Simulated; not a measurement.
Li₃Sb:
```
Li3Sb
1.0
    4.67884     0.00000     0.00000
   -2.33942     4.05200     0.00000
    0.00000     0.00000     8.32995
Li Sb
6 2
Cartesian
  0.00000   2.70133   7.59940
  2.33942   1.35067   0.73055
  2.33942   1.35067   3.43443
  0.00000   2.70133   4.89553
  0.00000   0.00000   2.08249
  0.00000   0.00000   6.24747
  2.33942   1.35067   6.24747
  0.00000   2.70133   2.08249
```

DFT-r²SCAN with PAW potentials gives a gap of 0.86 eV without spin–orbit coupling, maximum at Γ, minimum at K.

What happens when spin–orbit coupling is switched on?

The gap shrinks by 0.20 eV, to 0.66 eV; maximum at Γ, minimum at K.

Give the electron effective mass with spin–orbit coupling.

0.24, 0.33, 0.33 mₑ (principal values).

Give the hole effective mass with spin–orbit coupling.

0.26, 0.26, 1.8 mₑ (principal values).

Space group P6_3/mmc. The workflow started from a Materials Project entry (that database holds measured and hypothetical structures alike); the Crystallography Open Database files this formula in space group No. 194, but the cells were not matched. Its standing as an ambient phase is unchecked. The cell was relaxed with r²SCAN under the symmetry of its start; its stability against distortions is not shown here.

Potentials: the later of the program's two PAW sets.
